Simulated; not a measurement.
A run. Input:

Input:
```yaml
crystal:
  lattice:
    - [0.0, 2.979432175, 2.979432175]
    - [2.979432175, 0.0, 2.979432175]
    - [2.979432175, 2.979432175, 0.0]
  atoms:
    - { symbol: Ca, position: [0.0, 0.0, 0.0] }
    - { symbol: Se, position: [0.5, 0.5, 0.5] }
kpoints:
  mp_grid: { grid: [8, 8, 8] }
basis: { xc_grid: 2 }
hamiltonian:
  xc: pbe
  pseudopotentials: { kind: paw }
scf:
  occupations: { method: gaussian, width: 0.01 }
relax:
  f_tol: 0.01
  max_steps: 60
  cell: { stress_tol: 0.008 }
output: { eigenvalues: true }
```

Output (shortened):

```
Pseudopotential: Ca, paw, valence charge 10
Pseudopotential: Se, paw, valence charge 16
Functional definition: PBE
Crystal: 2 atoms, lattice volume = 52.897 Å³
Basis set: ecut = 420 eV, 1037 PW (Γ), exchange–correlation on 60×60×60 points (8 copies of the dense FFT grid, shifted against one another)
Bands: 17, of which v1, the nominal top of the filled ones, is band 13 counted from 1 (12 counted from 0)
Symmetry: 48 space group operations
Space group: Fm-3m (ITA 225), of the structure as read, at distance tolerance 3.8e-5 Å
k-points: 29 of 512
SCF iter   1: F=—  HF=-7290.003171 eV  |F-HF|=—  |Δ(HF+E_count)|=         —  Δρ=5.41e-4  dr2=1.54e-4  ethr=1.77e-3  ⟨swp⟩=7.2  Hψ=2924  notcnv=0
preconditioner: auto → none
SCF iter   2: F=—  HF=-7290.003054 eV  |F-HF|=—  |Δ(HF+E_count)|=   1.17e-4  Δρ=3.96e-4  dr2=1.63e-4  ethr=5.92e-7  ⟨swp⟩=2.1  Hψ=1220  notcnv=0
SCF iter   3: F=—  HF=-7290.003029 eV  |F-HF|=—  |Δ(HF+E_count)|=   2.45e-5  Δρ=1.44e-4  dr2=8.16e-6  ethr=5.92e-7  ⟨swp⟩=3.0  Hψ=986  notcnv=0
SCF iter   4: F=—  HF=-7290.003035 eV  |F-HF|=—  |Δ(HF+E_count)|=   5.54e-6  Δρ=7.97e-5  dr2=3.07e-6  ethr=3.14e-8  ⟨swp⟩=3.0  Hψ=874  notcnv=0
iter 5 did not close the SCF: its close was put off for the readings that it lacked (scf_convergence_deferred on its scf_iter line)
SCF iter   5: F=-7290.003036 eV  HF=-7290.003036 eV  |F-HF|=3.15e-9  |Δ(HF+E_count)|=   1.35e-6  Δρ=7.50e-6  dr2=5.17e-8  ethr=1.18e-8  ⟨swp⟩=3.0  Hψ=870  notcnv=0
SCF iter   6: F=-7290.003036 eV  HF=-7290.003036 eV  |F-HF|=5.81e-9  |Δ(HF+E_count)|=   2.18e-8  Δρ=2.46e-6  dr2=6.35e-9  ethr=1.99e-10  ⟨swp⟩=2.6  Hψ=1540  notcnv=0
SCF 1 converged in 6 iterations: F = -7290.003036 eV  dr2 = 6.35e-9
relax step   1: F+E_penalty+E_count = -7290.00303613 eV  Δ(F+E_penalty+E_count) = +0.000e0 eV  max|allowed force component| = 0.0 eV/Å  Δτ_max = 0.0000 Å  P = -0.018 GPa  Ω = 52.897 Å³  (6 SCF iters, dr2 threshold 1.00e-7 eV, accepted)
Crystal: 2 atoms, lattice volume = 52.871 Å³
iter 1 solved again at ethr=3.94e-9 eV; its pass at ethr=3.10e-3 eV (dr2=1.02e-6 eV) is discarded
SCF iter   1: F=—  HF=-7290.003038 eV  |F-HF|=—  |Δ(HF+E_count)|=         —  Δρ=2.86e-5  dr2=9.49e-7  ethr=3.94e-9  ⟨swp⟩=2.0  Hψ=2798  notcnv=0
preconditioner: auto → none
SCF iter   2: F=—  HF=-7290.003038 eV  |F-HF|=—  |Δ(HF+E_count)|=   3.66e-7  Δρ=1.21e-5  dr2=8.16e-8  ethr=3.65e-9  ⟨swp⟩=2.0  Hψ=690  notcnv=0
SCF iter   3: F=—  HF=-7290.003038 eV  |F-HF|=—  |Δ(HF+E_count)|=   1.86e-8  Δρ=5.18e-6  dr2=1.21e-8  ethr=3.14e-10  ⟨swp⟩=2.1  Hψ=858  notcnv=0
SCF iter   4: F=-7290.003038 eV  HF=-7290.003038 eV  |F-HF|=1.93e-10  |Δ(HF+E_count)|=   1.28e-9  Δρ=8.38e-7  dr2=5.09e-10  ethr=3.05e-12  ⟨swp⟩=3.0  Hψ=1877  notcnv=0
SCF 2 converged in 4 iterations: F = -7290.003038 eV  dr2 = 5.09e-10
relax step   2: F+E_penalty+E_count = -7290.00303821 eV  Δ(F+E_penalty+E_count) = -2.075e-6 eV  max|allowed force component| = 0.0 eV/Å  Δτ_max = 0.0000 Å  P = +0.006 GPa  Ω = 52.871 Å³  energy of the carried Pulay correction = +1.090e-6 eV  (4 SCF iters, dr2 …
Crystal: 2 atoms, lattice volume = 52.871 Å³
iter 1 solved again at ethr=3.84e-7 eV; its pass at ethr=3.10e-3 eV (dr2=9.98e-5 eV) is discarded
SCF iter   1: F=—  HF=-7290.003035 eV  |F-HF|=—  |Δ(HF+E_count)|=         —  Δρ=1.31e-6  dr2=4.47e-10  ethr=3.84e-7  ⟨swp⟩=2.6  Hψ=4066  notcnv=0
preconditioner: auto → none
SCF iter   2: F=—  HF=-7290.003036 eV  |F-HF|=—  |Δ(HF+E_count)|=   7.18e-7  Δρ=8.26e-7  dr2=2.13e-10  ethr=1.72e-12  ⟨swp⟩=3.8  Hψ=1311  notcnv=0
SCF iter   3: F=—  HF=-7290.003036 eV  |F-HF|=—  |Δ(HF+E_count)|=  3.00e-11  Δρ=3.54e-7  dr2=2.98e-11  ethr=8.20e-13 (applied; sched 1.00e-12)  ⟨swp⟩=2.0  Hψ=581  notcnv=0
SCF iter   4: F=—  HF=-7290.003036 eV  |F-HF|=—  |Δ(HF+E_count)|=  2.46e-11  Δρ=1.00e-7  dr2=5.19e-12  ethr=1.15e-13 (applied; sched 1.00e-12)  ⟨swp⟩=3.0  Hψ=873  notcnv=0
SCF iter   5: F=-7290.003036 eV  HF=-7290.003036 eV  |F-HF|=1.82e-12  |Δ(HF+E_count)|=    0.00e0  Δρ=2.43e-8  dr2=2.43e-13  ethr=1.00e-12  ⟨swp⟩=3.0  Hψ=1965  notcnv=0
SCF 3 converged in 5 iterations: F = -7290.003036 eV  dr2 = 2.43e-13
relax step   3: F+E_penalty+E_count = -7290.00303593 eV  Δ(F+E_penalty+E_count) = +2.274e-6 eV  max|allowed force component| = 0.0 eV/Å  Δτ_max = 0.0000 Å  P = +0.006 GPa  Ω = 52.871 Å³  stress off target by 5.71e-3 GPa  SCF on the basis re-selected at this …
basis re-selected at this cell: Δ(F+E_penalty+E_count) = +2.274e-6 eV, ΔP = +0.000 GPa vs the last step
the relaxation is at rest under the 48 symmetry operations that the run kept from its start: a minimum is not shown …
SCF converged after 5 iterations
Stability not checked: this state was not tested for a lower state beside it, because too few of the mixer's solves of this state at the end of the SCF gave a …
Free energy (F): -7290.003036 eV
Harris-Foulkes:  -7290.003036 eV  (|F-HF|=1.82e-12)
Internal energy: -7290.003036 eV  (E = F + TS)
E sigma→0 (E₀):  -7290.003036 eV
Fermi energy:    7.872376 eV
--- Per-component energies (eV) ---
  E_band       = -517.244174
  E_kinetic    = 398.062258
  E_local      = -3231.644477  (includes V_loc(G=0)·N_el)
  E_nonlocal   = -533.225635
  E_hartree    = 1482.737200
  E_xc         = -243.017374
  E_vxc        = -271.452163  (∫ρ·V_xc dr)
  E_paw        = -2769.061002  (= ΣΔE_a)
  E_vpaw       = 155.542018  (= ΣTr[D̂ρ^β])
  E_aug_tail   = -0.000591  (compensation charges beyond the density's cutoff)
  E_ewald      = -2393.853414
  E_smearing   =  0.000000  (= −TS)
  E_closure    =  0.000000  (closes the sum)
  Σ components = -7290.003036   (vs F -7290.003036, Δ=0.00e0)
  [band-id]    e_kinetic+e_local+e_nonlocal+2·e_hartree+e_vxc+e_vpaw+e_augmentation_tail = -517.244191   (vs E_band -517.244174, Δ=-1.69e-5)
--- Forces (eV/Å), atoms counted from 1 ---
  atom   1  Ca     0.00000000     0.00000000     0.00000000
  atom   2  Se     0.00000000     0.00000000     0.00000000
  max |Σ_I F_I| component: 0.0 eV/Å
--- Stress (GPa, compression-positive) ---
        0.005714       0.000000       0.000000
        0.000000       0.005714       0.000000
        0.000000       0.000000       0.005714
  P = ⅓ Tr σ = 0.0057 GPa (0.057 kbar)
--- Band table (eV; the first three rows and the last of 29) ---
  k-point 0: bands = ["-39.0065", "-39.0065", "-39.0013", "-39.0013", "-39.0013", "-32.9972", "-13.9853", "-13.9853", "-13.9853", "-4.8928", "6.8310", "6.8310", "6.8310", "10.0629", "10.5484", "10.5484", "10.5484"]
  k-point 1: bands = ["-39.0065", "-39.0065", "-39.0013", "-39.0013", "-39.0013", "-32.9963", "-14.0006", "-13.9863", "-13.9863", "-4.8056", "6.0816", "6.6031", "6.6031", "10.4122", "10.7532", "10.7532", "11.0670"]
  k-point 2: bands = ["-39.0065", "-39.0065", "-39.0013", "-39.0013", "-39.0013", "-32.9942", "-14.0371", "-13.9887", "-13.9887", "-4.5845", "4.8775", "6.1622", "6.1622", "10.5424", "11.2535", "11.2535", "12.4401"]
  k-point 28: bands = ["-39.0066", "-39.0064", "-39.0013", "-39.0013", "-39.0012", "-32.9891", "-14.0374", "-14.0374", "-14.0207", "-4.2588", "4.9015", "4.9015", "5.2079", "11.2150", "11.2150", "12.0199", "12.4836"]
--- Relaxed structure (2 steps of the walk, 2 accepted, 1 SCFs on fresh bases) ---
  F+E_penalty+E_count = -7290.00303593 eV   max|allowed force component| = 0.0 eV/Å   (the final SCF, on the basis selected at the relaxed cell)
  cell:  # Å, volume = 52.8710 Å³
    - [0.0, 2.9789442846753653, 2.9789442846753653]
    - [2.9789442846753653, 0.0, 2.9789442846753653]
    - [2.9789442846753653, 2.9789442846753653, 0.0]
  atoms:
    - { symbol: Ca, position: [0.0, 0.0, 0.0] }
    - { symbol: Se, position: [0.5, 0.5, 0.5] }
```

Cost: very roughly 5 core-seconds on shared cores.

Symmetry was held in the PBE relaxation. Spin–orbit coupling is left out wherever it is not named.

Potentials: the later of the program's two PAW sets.

The program is a plane-wave DFT code.
